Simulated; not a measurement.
## TlF (Fmmm), two-dimensional strain map

Level of theory: DFT PBE+D3(BJ), scalar-relativistic, plane waves, PAW. Cutoff 420 eV, Γ-centred 8×8×8 k-points, Gaussian smearing of 0.05 eV. Spin–orbit coupling is left out, which can shift energies with elements as heavy as these. No spin polarisation. Energies are free energies at this smearing, counted from the undisturbed cell; pressure is positive in compression.

Reference structure (as given, not relaxed at this level; it stands at 2.6 GPa, and it needn't be the usual structure):

```
Tl F
1.0
     0.00000    2.74750    3.04000
     2.59000    0.00000    3.04000
     2.59000    2.74750    0.00000
Tl F
1 1
Direct
  0.00000 0.00000 0.00000
  0.50000 0.50000 0.50000
```

The cell is strained by p along both x and y and by q along z, fractional coordinates fixed. Points are written (p, q).

Energy above the undisturbed cell in meV/atom (a dash: not computed):

```
 p \ q  -0.080  -0.040  0.000  0.040  0.080
-0.080   309.7   280.2  265.3      ?  259.4
-0.040       ?       –   83.9      –   90.7
 0.000     6.1       –    0.0      –      ?
 0.080   -53.8       –  -40.8      –  -29.0
```

Problem. Fill in the withheld energies.

Solution. (-0.080, 0.040): 259.6; (-0.040, -0.080): 108.5; (0.000, 0.080): 18.6.

Cost: 14 of the runs behind this (PBE+D3(BJ) single point; inputs of 2 atoms) took 2.6 to 4.8 s of wall time each (median 3.1 s), on one thread (processor not recorded). The program was a development build.
